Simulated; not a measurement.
**How far is this LiBeF3 from the hull?**

Theory: DFT PBE, scalar-relativistic, plane waves, PAW. Settings: cutoff 420 eV, Γ-centred meshes spaced at most about 0.3 Å⁻¹ (2π included), Gaussian smearing. No spin polarisation.

The zero of energy is the elements' standard structures at the same level (F₂ as a molecule); no fitted shifts are applied.

Temperature and zero-point effects are left out.

The competitors are the elements and 5 reference phases of this chemical system (from databases or known types: BeF2, Li2BeF4, LiBe, LiBeF3, LiF), relaxed at the same level; other known phases may be missing.

The candidate was reached from: a relaxed cell, shaken at random and relaxed again.

```
Li Be F
1.0
     8.36564   -1.40888    0.00000
     8.36564    1.40888    0.00000
    -0.30926    0.00000    4.68829
Li Be F
2 2 6
Cartesian
  10.7830 0.0000 1.9176
  5.7694 0.0000 2.2130
  -0.1147 0.0000 2.8193
  3.7017 0.0000 4.4355
  1.2006 0.0000 1.9734
  15.2916 0.0000 2.0049
  11.3327 0.0000 3.9347
  5.0864 0.0000 3.9186
  8.2738 0.0000 3.6152
  3.8574 0.0000 1.2976
```

Problem. Into what would it decompose?

Solution. Its formation energy is -3.088 eV/atom. The lowest competing mixture at this composition is this:

```csv
phase,space group,source,share of atoms,ΔE_f (eV/atom)
BeF2,P3_121 (No. 152),Materials Project,0.3000,-3.252
Li2BeF4,R-3 (No. 148),Materials Project,0.7000,-3.119
```

The mixture lies at -3.159 eV/atom, and the candidate lies 71 meV/atom above it (72 meV/atom from unrounded values). The candidate matches no cell in the subsets of the Crystallography Open Database and the Materials Project at hand. It is metastable at best. Checks: no imaginary mode at Γ (other wave vectors untested).
